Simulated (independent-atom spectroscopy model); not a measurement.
## Ion backscattering of Hg₂As₃Br

Material: Hg₂As₃Br, density 7.455 g/cm³ (from a DFT-relaxed cell). Simulated ion backscattering from a thin film (Rutherford cross sections with L'Ecuyer screening, mean atomic weights, no energy loss or resonances); ideal resolution, and atoms about as light as the ion give no peak.

Conditions: 0.1 MeV ¹H ions, scattering angle 170°.

```csv
energy (keV),assignment,relative intensity,kinematic factor,cross section (b/sr)
94.8,As,29.1,0.9480,136
95.1,Br,10.9,0.9512,152
98.0,Hg,100.0,0.9803,699
```

Question: How do the shares of the listed intensity compare with the atomic fractions?

Answer: Hg: 71.4 % of the intensity, 33.3 % of the atoms; As: 20.8 % of the intensity, 50.0 % of the atoms; Br: 7.8 % of the intensity, 16.7 % of the atoms. The Rutherford cross section grows roughly as Z².
